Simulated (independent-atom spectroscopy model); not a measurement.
## X-ray reflectivity of BaTiO₃ / InP

Calculated: specular X-ray reflectivity by Parratt recursion with Névot-Croce roughness and Henke factors; no beam divergence or background; θ is the grazing angle of incidence, not 2θ. Photon energy 17479.3 eV; layers from the top.

```tsv
layer	density (g/cm³)	thickness (nm)	roughness of its top (nm)
BaTiO₃	5.29	4.18	0.14
InP	4.81	substrate	0.65
```

(θ (°), log₁₀ R): (0.100, -0.02), (0.150, -0.70), (0.200, -1.47), (0.250, -1.93), (0.300, -2.30), (0.350, -2.63), (0.400, -2.94), (0.450, -3.20), (0.500, -3.41), (0.550, -3.57), (0.600, -3.70), (0.650, -3.82), (0.700, -3.95), (0.750, -4.07), (0.800, -4.20), (0.850, -4.33), (0.900, -4.45), (0.950, -4.56), (1.000, -4.66), (1.050, -4.75), (1.100, -4.83), (1.150, -4.91), (1.200, -4.99), (1.250, -5.08), (1.300, -5.16), (1.350, -5.24), (1.400, -5.31), (1.450, -5.39), (1.500, -5.46), (1.550, -5.53), (1.600, -5.59), (1.650, -5.66), (1.700, -5.73), (1.750, -5.79), (1.800, -5.85), (1.850, -5.92), (1.900, -5.98), (1.950, -6.04), (2.000, -6.10), (2.050, -6.16)

The reflectivity stays below one half from 0.15° on. Away from its ends the grid shows no minima deeper than 0.02 in log₁₀ R, and log₁₀ R is -6.2 at 2.05°.
